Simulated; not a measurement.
An input:

Input:
```yaml
crystal:
  lattice:
    - [2.8430235779, 1.641420428, 4.6563860515]
    - [-2.8430235779, 1.641420428, 4.6563860515]
    - [0.0, -3.282840856, 4.6563860515]
  atoms:
    - { symbol: Sc, position: [0.0, 0.0, 0.0] }
    - { symbol: Sc, position: [0.5, 0.5, 0.5] }
    - { symbol: F, position: [0.2263456314, 0.75, 0.2736543686] }
    - { symbol: F, position: [0.7736543686, 0.25, 0.7263456314] }
    - { symbol: F, position: [0.2736543686, 0.2263456314, 0.75] }
    - { symbol: F, position: [0.7263456314, 0.7736543686, 0.25] }
    - { symbol: F, position: [0.75, 0.2736543686, 0.2263456314] }
    - { symbol: F, position: [0.25, 0.7263456314, 0.7736543686] }
kpoints:
  mp_grid: { grid: [6, 6, 6] }
hamiltonian:
  xc: r2scan
  pseudopotentials: { paw: { folder: ./paw }, kind: paw }
scf:
  occupations: { method: gaussian, width: 0.01 }
relax:
  f_tol: 0.002
  max_steps: 60
  cell: { stress_tol: 0.015 }
output: { eigenvalues: true }
```

Q: How many symmetry operations and irreducible k-points will the run report?

A: 12 operations, 32 of 216 k-points.

Q: With a cutoff of 500 eV, how many plane waves at Γ?

A: 3299.

It took about 2.2 core-minutes (a rough figure) on shared server cores.

Space group R-3c. The workflow started from a Materials Project entry (that database holds measured and hypothetical structures alike); the Crystallography Open Database copy checked does not list it. COD files the formula under space group No. 155, 191, 194, 221. Whether it is the stable phase at ambient conditions was not checked. The r²SCAN relaxation kept the symmetry of its start; its stability against distortions is not shown here. The run is not spin-polarised.

Potentials: the earlier of the program's two PAW sets. The files were generated under PBE; for other functionals the program regenerates the frozen cores, and for LDA and PBEsol the local potential too.

The program is a plane-wave DFT code.
